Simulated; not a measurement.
A generated cell, not matched to a known phase here, of Ta2V: I4/mmm (No. 139), tI6; a = b = 3.207 Å, c = 9.757 Å, α = β = γ = 90.00°; Ta 4e (0.000, 0.000, 0.341); V 2a (0.000, 0.000, 0.000). Computed with PBE (plane waves to 420 eV, PAW, scalar-relativistic). Element references, the lowest calculated here: Ta (Im-3m), V (Im-3m).

**Question.** Estimate the formation energy of this I4/mmm form of Ta2V from the elements that PBE returns for this input.

**Answer.** 0.02 eV/atom.

Energies at zero temperature, no zero-point energy; an uncalculated phase could lie lower. Values are rounded to 0.01 eV/atom. Not shown to be the ambient phase of their composition (a lower form may be missing, and a cell relaxed within its start's symmetry can be a saddle point): Ta2V (I4/mmm). Spin-orbit coupling is missing from these energies, which matters for elements this heavy. The compounds carry no spin polarisation.
